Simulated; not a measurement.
MnSe (P63/mmc): ferro- and antiferromagnetic starts

Geometry: a structure from the Materials Project; nothing is relaxed.

The runs share PBE, 10×10×6 k mesh, Fermi–Dirac smearing of 0.05 eV. PAW means the program on its default frozen-core files; AE-PAW is all-electron PAW on datasets made for the crystal. Site moments are integrated in spheres about the atoms, whose radii differ between the methods.

The reference run was typed so:

```yaml
crystal:
  lattice:
    - [3.8593697997, 0.0, 0.0]
    - [-1.9296848998, 3.3423122891, 0.0]
    - [0.0, 0.0, 5.972411]
  atoms:
    - { symbol: Mn, position: [0.0, 0.0, 0.0], spin: 4.0 }
    - { symbol: Mn, position: [0.0, 0.0, 0.5], spin: 4.0 }
    - { symbol: Se, position: [0.6666666667, 0.3333333333, 0.25] }
    - { symbol: Se, position: [0.3333333333, 0.6666666667, 0.75] }
magnetization:
  spin_polarized: true
kpoints:
  mp_grid: { grid: [10, 10, 6] }
scf:
  occupations: { method: fermi_dirac, width: 0.05 }
  lower_state_search: "off"
hamiltonian:
  xc: pbe
  pseudopotentials: { kind: paw }
output:
  forces: true
  stress: true
  eigenvalues: true
  populations: true
  write_density: true
  write_potential: true
  elf: true
  volumetric_format: npy
```

Command: `dft run input.yaml --threads 2 --pin off --max-ram 6144MiB --backend cpu --events-out ev --progress --plain --runs-dir out`

The input for «start Mn1↑ Mn2↓» by PAW differs from it in these lines, output keys apart:

```diff
-    - { symbol: Mn, position: [0.0, 0.0, 0.5], spin: 4.0 }
+    - { symbol: Mn, position: [0.0, 0.0, 0.5], spin: -4.0 }
```

Energies count from the run that starts all moments parallel. Patterns list the atoms that start with 0.5 μB or more.

| start | ΔF PAW (meV/atom) | ΔF AE-PAW (meV/atom) | largest moment, PAW (μB) | M, PAW (μB/cell) | order at the end, PAW | P, PAW (GPa) |
| --- | --- | --- | --- | --- | --- | --- |
| Mn1↑, Mn2↑ | 0.0 | 0.0 | ? | 8.65 | kept | -0.4 |
| Mn1↑, Mn2↓ | -107.5 | -107.5 | 4.04 | 0.00 | kept | -0.2 |
| no spin polarisation | ? | – | 0.00 | 0.00 | – | -20.1 |

Problem. What belongs in the row "Mn1↑, Mn2↑", column "largest moment, PAW (μB)"?

Solution. 3.97.

Problem. Fill in "ΔF PAW (meV/atom)" for the row "no spin polarisation".

Solution. +743.0.

Problem. Map the PAW energies of the orders that kept their pattern on E = −Σ J s_i s_j over ordered pairs, with couplings only between Mn atoms 2.99 Å apart. What J follows?

Solution. Per Mn atom, ΔE = Σ J·(n_parallel state − n_order), where n is the mean of Σ s_i s_j over a shell: Mn1↑, Mn2↓ has ΔE = -214.9 meV and Δn = 4.0. This gives J(2.99 Å) = -53.73 meV, which fits exactly since there are as many orders as couplings. All other shells are lumped into these numbers, so they are effective couplings.

The lowest of these ends as follows. Site moments (μB): Mn1 4.04, Mn2 -4.04, Se3 0.00, Se4 0.00. Cell moment 0.00 μB. Orders of other supercells weren't tried and can lie lower.

The runs typed with the search for lower states off end where their start leads. These are results for the start and cell typed. The real compound can order otherwise, in a larger cell, or not at all, since semilocal functionals at zero temperature often overstate magnetism.

Timing: 5 timed runs behind this (inputs of 4 atoms) needed 1.9 to 20 s of wall time each (median 8.2 s), on 2 threads of AMD EPYC 9R45 (Zen 5). The hosts were shared with other jobs. The program was a development build.
